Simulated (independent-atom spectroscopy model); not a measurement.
Model calculation of the specular X-ray reflectivity by Parratt recursion with Névot-Croce roughness and Henke factors; no beam divergence or background; θ is the grazing angle of incidence, not 2θ. Photon energy 8047.8 eV (λ = 1.5406 Å).

Question: A film of SiC lies on InP (density 4.81 g/cm³, roughness 0.59 nm). What thickness, density and surface roughness give this curve?

(θ (°), log₁₀ R): (0.100, -0.01), (0.150, -0.01), (0.200, -0.02), (0.250, -0.06), (0.300, -1.19), (0.350, -1.04), (0.400, -1.58), (0.450, -2.74), (0.500, -2.37), (0.550, -2.17), (0.600, -2.39), (0.650, -2.99), (0.700, -3.39), (0.750, -2.97), (0.800, -2.91), (0.850, -3.16), (0.900, -3.70), (0.950, -3.79), (1.000, -3.48), (1.050, -3.45), (1.100, -3.69), (1.150, -4.13), (1.200, -4.13), (1.250, -3.89), (1.300, -3.88), (1.350, -4.10), (1.400, -4.45), (1.450, -4.43), (1.500, -4.25), (1.550, -4.25), (1.600, -4.44), (1.650, -4.70), (1.700, -4.69), (1.750, -4.56), (1.800, -4.56), (1.850, -4.72), (1.900, -4.91), (1.950, -4.92), (2.000, -4.83), (2.050, -4.84), (2.100, -4.96), (2.150, -5.11), (2.200, -5.12), (2.250, -5.07), (2.300, -5.08), (2.350, -5.18), (2.400, -5.29), (2.450, -5.31), (2.500, -5.28), (2.550, -5.30), (2.600, -5.38), (2.650, -5.46), (2.700, -5.48), (2.750, -5.48), (2.800, -5.50), (2.850, -5.56), (2.900, -5.62), (2.950, -5.65), (3.000, -5.66), (3.050, -5.68)

Answer: The curve was made with thickness 17.5 nm, density 2.88 g/cm³ and roughness 0.13 nm. In a fit the fringe spacing fixes the thickness, the fringe contrast the density (the film is lighter than the substrate, whose critical angle can dominate), and the decay at high angle the roughness. Three successive clear minima on this grid, from 1.95° to 2.45°, give λ/(2Δsin θ) ≈ 18 nm without a refraction correction.
